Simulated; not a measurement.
## TiAl3-type PaGe₃

Computed with an electronic-structure code (plane waves, PAW, 420 eV cutoff): PBEsol, scalar-relativistic, collinear spin, 10×10×10 k-mesh, Gaussian smearing of 0.05 eV; PAW files: the program's generated set soft_2.

Space group I4/mmm (No. 139). a = 4.067 Å, b = 4.067 Å, c = 9.294 Å, α = 90.00°, β = 90.00°, γ = 90.00°
```csv
atom,site,symmetry,x,y,z
Pa,2a,4/mmm,0.0000,0.0000,0.0000
Ge,2b,4/mmm,0.5000,0.5000,0.0000
Ge,4d,-4m2,0.0000,0.5000,0.2500
```

The structure was built from a prototype; whether the compound forms in it isn't claimed.

Magnetic state: non-magnetic, site spin moments none.

The cell above was scaled in volume, and shape and atoms were relaxed at each volume within its symmetry. Energies are counted from the cell above.

Cell and atoms are those of this level's equilibrium.

| V (Å³/atom) | ΔE (meV/atom) | P from the stress (GPa) |
| --- | --- | --- |
| 18.443 | 11.19 | 4.89 |
| 18.828 | 2.64 | 2.30 |
| 19.212 | 0.00 | -0.04 |
| 19.596 | 2.61 | -2.08 |
| 19.980 | 9.90 | -3.92 |

Do the energies and the pressures agree? Compare −ΔE/ΔV between neighbouring points (1 meV/Å³ = 0.1602 GPa) with the mean of their pressures.

```csv
interval (Å³/atom),−ΔE/ΔV (GPa),mean P (GPa)
18.44 to 18.83,3.6,3.6
18.83 to 19.21,1.1,1.1
19.21 to 19.60,-1.1,-1.1
19.60 to 19.98,-3.0,-3.0
```
They differ by 0.04 GPa at most.

What do the two routes give for V0, B0 and B0′?

A third-order Birch–Murnaghan fit of the energies: V0 = 19.21 Å³/atom, B0 = 110 GPa, B0′ = 4.9. A polynomial of P in ln V, with B = −dP/d ln V at P = 0: V0 = 19.21 Å³/atom, B0 = 109 GPa, B0′ = 4.9.

B0·V0 = 109.6 GPa × 19.21 Å³ = 13.14 eV/atom sets the scale: near the minimum ΔE ≈ ½ B0 V0 x², with x = V/V0 − 1, and a pressure of 1.1 GPa squeezes the volume by about 1 %. At the ends of the curve: x = −4.0 % predicts 10.3 meV/atom and the run gives 11.2; x = +4.0 % predicts 10.7 meV/atom and the run gives 9.9. Compression costs more and expansion less than the parabola says, since the crystal stiffens as it shrinks; B0′ measures that.

These numbers lack spin–orbit coupling. The starting moments died out; a magnetic state reached from other starts isn't excluded. The run is a metal.

Cost: 5 of the runs behind this (inputs of 4 atoms) took 19 to 69 s of wall time each (median 21 s), on 4 threads of Arm Neoverse N1 (where recorded). Launch command of the longest: `dft run input.yaml --threads 4 --pin off --max-ram 4096MiB --backend cpu --events-out ev --progress --plain --runs-dir out`. Some hosts were shared with other jobs. The program was a development build.
